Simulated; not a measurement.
Relaxed ZrS2 (CdI2 type):

```yaml
crystal:
  lattice:
    - [3.67430, 0.00000, 0.00000]
    - [-1.83715, 3.18204, 0.00000]
    - [0.00000, 0.00000, 5.86030]
  atoms:
    - { symbol: Zr, position: [0.00000, 0.00000, 0.00000] }
    - { symbol: S, position: [0.33333, 0.66667, 0.24615] }
    - { symbol: S, position: [0.66667, 0.33333, 0.75385] }
```

Scan: atom 3 (S, nearest neighbour Zr at 2.565 Å; its periodic images, 3.7 Å or more away, move with it) is displaced along Cartesian [110], direction (0.707, 0.707, 0.000) in Cartesian axes, by s. The other atoms stay.

Level of theory: r2SCAN+rVV10 (plane waves to 500 eV, PAW, scalar-relativistic). k mesh 8×8×5 (Γ-centred), Fermi-Dirac smearing 0.05 eV. E stands for the smeared free energy. ZrS2 is run without spin polarisation. ZrS2 was relaxed with its symmetry unable to fall. ΔE is measured from the undisplaced structure.

```csv
s (Å),ΔE (meV/cell)
-0.510,843
-0.408,505
-0.306,266
-0.204,111
-0.102,26
0.000,0
0.102,23
0.204,89
0.306,192
0.408,327
0.510,488
```

Question: What force constant k = d²E/ds² at s = 0 does the table give?

Answer: 4.8 eV/Å². It is the second difference of the nearest points, corrected with the next pair.

Question: With k = 4.76 eV/Å² from the forces, is the well harmonic out to s = 0.510 Å?

Answer: ½ks² = 619 meV/cell against the computed 488 meV/cell, so the well is softer than harmonic there.

(A displaced cell: forces are minus the slopes of the energy, force constants its curvatures, and phonons follow from these.)
